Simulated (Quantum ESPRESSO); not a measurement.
```
Cd4SeTe3
1.0
    4.57194     0.00000     0.00000
    0.00000     9.15408     0.00000
    0.00000     0.00000     6.43104
Cd Te Se
4 3 1
Cartesian
  0.00000   0.00000   6.28756
  2.28597   6.97999   3.27346
  2.28597   2.17409   3.27346
  0.00000   4.57704   0.03846
  0.00000   6.92671   1.60635
  0.00000   2.22737   1.60635
  2.28597   4.57704   4.80476
  2.28597   0.00000   4.83389
```
Geometry: a computed entry of the Materials Project; it was not checked against measured cells. It is Cd4Te3Se in Pmm2; whether this form has been observed was not checked. Stability against distortions was not tested.

A lattice sum over point charges, one formal value an element (Cd +2, Te -2, Se -2), with no Sternheimer factor, costs far less than a self-consistent run. Taken along the main axis of each site's self-consistent tensor, it gives:

| site | V along that axis, point charges (a.u.) |
|---|---|
| Cd1 (atom 1) | 0.001 |
| Cd2 (atoms 2, 3) | 0.002 |
| Cd3 (atom 4) | 0.000 |
| Te1 (atoms 5, 6) | 0.003 |
| Te2 (atom 7) | 0.003 |

**Question.** How do the values of PBE PAW (JTH datasets; density from pw.x of a modified build of Quantum ESPRESSO, gradients reconstructed from it by a script) compare?

**Answer.** 
```tsv
site	Vzz, PAW (a.u.)	PAW over point charges
Cd1	0.039	–
Cd2	0.090	–
Cd3	0.025	–
Te1	0.334	–
Te2	0.390	130
```
  Cores are frozen. Cd, Te, Se had no test against all-electron runs. Spin–orbit coupling is left out, a limit on Te. Where η passes 0.9 the sign of Vzz means little.
